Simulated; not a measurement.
VN:
```yaml
crystal:
  lattice:
    - [4.07228, 0.00000, 0.00000]
    - [0.00000, 4.07228, 0.00000]
    - [0.00000, 0.00000, 4.07228]
  atoms:
    - { symbol: V, position: [0.23198, 0.23198, 0.23198] }
    - { symbol: V, position: [0.76802, 0.76802, 0.23198] }
    - { symbol: V, position: [0.23198, 0.76802, 0.76802] }
    - { symbol: V, position: [0.76802, 0.23198, 0.76802] }
    - { symbol: N, position: [0.26028, 0.26028, 0.73972] }
    - { symbol: N, position: [0.73972, 0.73972, 0.73972] }
    - { symbol: N, position: [0.26028, 0.73972, 0.26028] }
    - { symbol: N, position: [0.73972, 0.26028, 0.26028] }
```

Relaxed with PBEsol.

### Question
Which orbitals make up the states near the Fermi level in plane-wave PAW PBEsol?

### Answer
Within 0.5 eV of the Fermi level: V 3d 87 %, N 2p 11 %. Projections are on Löwdin-orthogonalised atomic valence shells; empty p or d shells of many metals are not among them.

### Question
Tabulate the density of states.

### Answer
States/eV per cell of 8 atoms, in 0.25 eV bins, energy from the Fermi level.

```csv
E (eV),total,V 3d,N 2p,N 2s
-7.85,3.05,0.82,1.91,0.04
-7.60,4.03,1.05,2.55,0.06
-7.35,5.47,1.36,3.55,0.08
-7.10,4.33,0.95,2.94,0.05
-6.85,3.42,0.66,2.43,0.05
-6.60,3.59,0.64,2.64,0.05
-6.35,2.12,0.55,1.40,0.04
-6.10,8.36,2.74,5.20,0.10
-5.85,8.67,3.07,5.24,0.08
-5.60,11.56,4.17,7.04,0.07
-5.35,8.57,3.09,5.21,0.06
-5.10,6.64,2.39,4.03,0.04
-4.85,5.52,1.96,3.37,0.04
-4.60,4.48,1.57,2.77,0.03
-4.35,3.73,1.28,2.33,0.02
-4.10,3.13,1.01,2.02,0.02
-3.85,2.11,0.65,1.39,0.01
-3.60,1.35,0.48,0.84,0.01
-3.35,0.98,0.37,0.59,0.01
-3.10,0.54,0.21,0.31,0.00
-2.85,0.65,0.32,0.31,0.00
-2.60,0.97,0.50,0.44,0.01
-2.35,1.08,0.67,0.38,0.01
-2.10,1.40,0.99,0.37,0.01
-1.85,1.63,1.20,0.39,0.01
-1.60,1.87,1.42,0.41,0.01
-1.35,2.72,2.22,0.44,0.02
-1.10,3.21,2.64,0.50,0.02
-0.85,3.67,3.08,0.52,0.02
-0.60,4.88,4.10,0.69,0.03
-0.35,5.42,4.63,0.69,0.04
-0.10,4.91,4.26,0.55,0.04
0.15,5.71,4.94,0.66,0.04
0.40,5.91,5.23,0.58,0.04
0.65,5.69,5.12,0.46,0.03
0.90,11.57,10.79,0.55,0.12
1.15,10.99,10.08,0.67,0.12
1.40,7.52,6.35,0.98,0.06
1.65,12.96,10.83,1.81,0.09
1.90,8.96,7.21,1.39,0.20
2.15,4.28,3.26,0.84,0.12
2.40,5.37,3.87,1.07,0.31
2.65,4.09,2.83,0.89,0.27
2.90,3.90,2.61,0.89,0.28
```

Space group P-43m. The start of the workflow was typed in or built on a structure type; neither database checked (COD, Materials Project) lists it. It is not the phase usual at ambient conditions (space group No. 225). Symmetry was held in the PBEsol relaxation; of distortions, only those at the zone centre were tested. The workflow began spin-polarised and lost its moments.

Potentials: the earlier of the program's two PAW sets. The files were generated under PBE; for other functionals the program regenerates the frozen cores, and for LDA and PBEsol the local potential too.
